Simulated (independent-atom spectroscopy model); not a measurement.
Simulated ion backscattering from a thin film (Rutherford cross sections with L'Ecuyer screening, mean atomic weights, no energy loss or resonances); ideal resolution, and atoms about as light as the ion give no peak. Conditions: 1 MeV ⁴He ions, scattering angle 150°.

Question: Which composition gives this spectrum?

```
energy (keV)  relative intensity
         688                 3.3
         819                36.0
         865               100.0
```

In this model the signal per atom, relative to the largest, is 0.197 for the peak at 688, 0.539 for the peak at 819, 1.00 for the peak at 865.

A. CaAs₄Rh₆
B. Ca₂As₂Rh₅
C. Ca₂As₈Rh₅
D. Ca₂As₂Rh₇

Answer: A. Assignments: 688 Ca, 819 As, 865 Rh. Intensity over signal per atom gives Ca 3.3/0.197 ≈ 17, As 36.0/0.539 ≈ 67, Rh 100.0/1.00 ≈ 100, in the ratio 1 : 4 : 6.
